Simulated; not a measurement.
HfSi2 (C49 type, space group Cmcm)

```yaml
crystal:
  lattice:
    - [1.84139, -7.29901, 0.00000]
    - [1.84139, 7.29901, 0.00000]
    - [0.00000, 0.00000, 3.65821]
  atoms:
    - { symbol: Si, position: [0.94568, 0.05432, 0.75000] }
    - { symbol: Si, position: [0.05432, 0.94568, 0.25000] }
    - { symbol: Si, position: [0.24976, 0.75024, 0.75000] }
    - { symbol: Si, position: [0.75024, 0.24976, 0.25000] }
    - { symbol: Hf, position: [0.60551, 0.39449, 0.75000] }
    - { symbol: Hf, position: [0.39449, 0.60551, 0.25000] }
```

The slice is a (010) plane (indices of the conventional cell) through the point (0.606, 0.395, 0.750) (fractional), spanned by u = [001] and v = [110] in vectors of this cell: u (3.66 Å) and v (3.68 Å, at 90° to u). It covers one period; positions are fractions (u, v).

Calculation: PBE (plane waves to 420 eV, PAW, scalar-relativistic). k mesh 13×13×13. Near the nuclei the fields are pseudised (PAW); where an atom keeps semicore shells as valence, they peak there. HfSi2 is run without spin polarisation. HfSi2 was relaxed with its symmetry unable to fall. Relaxed HfSi2 has the space group of a phase filed in the COD or a table of measured cells, and wasn't matched to it further. Spin-orbit coupling is left out, though Hf is heavy.

Three fields on this plane, each scaled to ten steps between its own extremes (0 low, 9 high; the total valence density on a logarithmic scale, the potential cut 8 eV below its top; x marks points blanked near nuclei; v = 0 in the bottom row):

Map A
```
|xxxxxxxxx100012333210001xxxxxxxx|
|xxxxxxxxx100012333210001xxxxxxxx|
|xxxxxxxxx100123444321001xxxxxxxx|
|xxxxxxxx20012345554321002xxxxxxx|
|xxxxxxxx10113456665431101xxxxxxx|
|xxxxxxx1111346677766431111xxxxxx|
|xxxxxx111134678888876431111xxxxx|
|xxxx1111134678999998764311111xxx|
|11100011346789999999876431100011|
|00000113467899999999987643110000|
|00000134678999xxxxx9998764310000|
|000112457899xxxxxxxxx99875421100|
|111234567899xxxxxxxxx99876543211|
|12233567899xxxxxxxxxxx9987653322|
|22334567899xxxxxxxxxxx9987654332|
|22334567899xxxxxxxxxxx9987654332|
|22334567899xxxxxxxxxxx9987654332|
|12233567899xxxxxxxxxxx9987653322|
|111234567899xxxxxxxxx99876543211|
|000112457899xxxxxxxxx99875421100|
|00000134678999xxxxx9998764310000|
|00000113467899999999987643110000|
|11100011346789999999876431100011|
|xxxx1111134678999998764311111xxx|
|xxxxxx111134678888876431111xxxxx|
|xxxxxxx1111346677766431111xxxxxx|
|xxxxxxxx10113456665431101xxxxxxx|
|xxxxxxxx20012345554321002xxxxxxx|
|xxxxxxxxx100123444321001xxxxxxxx|
|xxxxxxxxx100012333210001xxxxxxxx|
|xxxxxxxxx100012333210001xxxxxxxx|
|xxxxxxxxx100012232210001xxxxxxxx|
```

Map B
```
|xxxxxxxxx952100000001259xxxxxxxx|
|xxxxxxxxx842100000001248xxxxxxxx|
|xxxxxxxxx742111000111247xxxxxxxx|
|xxxxxxxx96422111111122469xxxxxxx|
|xxxxxxxx85322222222222358xxxxxxx|
|xxxxxxx9643322222222233469xxxxxx|
|xxxxxx965433333333333334569xxxxx|
|xxxx9865443344444444433445689xxx|
|88876544444444455544444444456788|
|44443333344455555555544433333444|
|22222233344555xxxxx5554433322222|
|111112233455xxxxxxxxx55433221111|
|000112234455xxxxxxxxx55443221100|
|00001223445xxxxxxxxxxx5443221000|
|00001123445xxxxxxxxxxx5443211000|
|00001123445xxxxxxxxxxx5443211000|
|00001123445xxxxxxxxxxx5443211000|
|00001223445xxxxxxxxxxx5443221000|
|000112234455xxxxxxxxx55443221100|
|111112233455xxxxxxxxx55433221111|
|22222233344555xxxxx5554433322222|
|44443333344455555555544433333444|
|88876544444444455544444444456788|
|xxxx9865443344444444433445689xxx|
|xxxxxx965433333333333334569xxxxx|
|xxxxxxx9643322222222233469xxxxxx|
|xxxxxxxx85322222222222358xxxxxxx|
|xxxxxxxx96422111111122469xxxxxxx|
|xxxxxxxxx742111000111247xxxxxxxx|
|xxxxxxxxx842100000001248xxxxxxxx|
|xxxxxxxxx952100000001259xxxxxxxx|
|xxxxxxxxx952100000001259xxxxxxxx|
```

Map C
```
|xxxxxxxxx002578999875200xxxxxxxx|
|xxxxxxxxx003579999975300xxxxxxxx|
|xxxxxxxxx003679999976300xxxxxxxx|
|xxxxxxxx00146789998764100xxxxxxx|
|xxxxxxxx00256789998765200xxxxxxx|
|xxxxxxx0013567888887653100xxxxxx|
|xxxxxx000245667777766542000xxxxx|
|xxxx0000234555555555554320000xxx|
|00000012344444333334444432100000|
|00001234444321100011234444321000|
|22234455543200xxxxx0023455544322|
|555666665420xxxxxxxxx02456666655|
|777777765310xxxxxxxxx01356777777|
|88888876530xxxxxxxxxxx0356788888|
|99999886520xxxxxxxxxxx0256889999|
|99999886520xxxxxxxxxxx0256889999|
|99999886520xxxxxxxxxxx0256889999|
|88888876530xxxxxxxxxxx0356788888|
|777777765310xxxxxxxxx01356777777|
|555666665420xxxxxxxxx02456666655|
|22234455543200xxxxx0023455544322|
|00001234444321100011234444321000|
|00000012344444333334444432100000|
|xxxx0000234555555555554320000xxx|
|xxxxxx000245667777766542000xxxxx|
|xxxxxxx0013567888887653100xxxxxx|
|xxxxxxxx00256789998765200xxxxxxx|
|xxxxxxxx00146789998764100xxxxxxx|
|xxxxxxxxx003679999976300xxxxxxxx|
|xxxxxxxxx003579999975300xxxxxxxx|
|xxxxxxxxx002578999875200xxxxxxxx|
|xxxxxxxxx002578999875200xxxxxxxx|
```

Problem. Assign the maps to these fields: electron localisation function (ELF); valence electron density; electrostatic potential energy of an electron, from the cell's mean.

Solution. A is the electron localisation function (ELF); B is the valence electron density; C is the electrostatic potential energy of an electron, from the cell's mean.
